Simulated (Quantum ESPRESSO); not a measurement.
```
CELL_PARAMETERS angstrom
      2.98968     1.72610     3.94255
     -2.98968     1.72610     3.94255
      0.00000    -3.45219     3.94255
ATOMIC_POSITIONS crystal
  B  0.18405 0.71733 0.18405
  B  0.81595 0.28267 0.81595
  B  0.18405 0.18405 0.71733
  B  0.81595 0.81595 0.28267
  B  0.71733 0.18405 0.18405
  B  0.28267 0.81595 0.81595
  B  0.01282 0.32656 0.01282
  B  0.98718 0.67344 0.98718
  B  0.01282 0.01282 0.32656
  B  0.98718 0.98718 0.67344
  B  0.32656 0.01282 0.01282
  B  0.67344 0.98718 0.98718
  P  0.40526 0.40526 0.40526
  P  0.59474 0.59474 0.59474
```
The geometry is a computed Materials Project entry, not a measured one. It is B6P in R-3m; whether this form has been observed was not checked. Stability against distortions was not tested.

With PBE (a modified build of Quantum ESPRESSO; gradients by PAW reconstruction on its ground state; JTH PAW datasets, 20 Ha):

```csv
quantity,PBE
Vzz P (a.u.),0.861
```

Cores are frozen. Against all-electron runs on small test molecules, this scheme's |Vzz| missed by +19 % on B. P had no test against all-electron runs.

Problem. What does the LDA, on its own JTH datasets and the same geometry, give?

Solution. 
```tsv
quantity	LDA	LDA − PBE
Vzz P (a.u.)	0.889	+0.028
```
